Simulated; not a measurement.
A distorted cell of NaNbO3 (cubic perovskite):

```yaml
crystal:
  lattice:
    - [3.90847, 0.00000, 0.00000]
    - [0.00000, 3.90847, 0.00000]
    - [0.00000, 0.00000, 3.90847]
  atoms:
    - { symbol: Na, position: [0.00000, 0.00000, 0.00000] }
    - { symbol: Nb, position: [0.50000, 0.50000, 0.50000] }
    - { symbol: O, position: [0.50000, 0.50000, 0.00000] }
    - { symbol: O, position: [0.00000, 0.50000, 0.50000] }
    - { symbol: O, position: [0.50000, 0.00000, 0.50000] }
```

Method: r2SCAN (plane waves to 500 eV, PAW, scalar-relativistic). k mesh 8×8×8 (Γ-centred), Fermi-Dirac smearing 0.05 eV. Energies are smeared free energies. Stress and pressure are positive under compression. NaNbO3 is run without spin polarisation. NaNbO3 was relaxed with its symmetry unable to fall. This is a high-temperature form of NaNbO3.

Task: Give the stress tensor in GPa and the pressure.

Result: 
```
    6.5      0.0      0.0
    0.0      6.5      0.0
    0.0      0.0      6.5
```
The pressure, a third of the trace, is 6.5 GPa.

Task: It is the relaxed cell scaled evenly to V/V₀ = 0.970, atoms relaxed where free. What is its energy relative to the relaxed cell?

Result: 7.3 meV/atom.

(A scan under strain: stresses follow from slopes of the energy per volume, elastic moduli from its curvatures.)
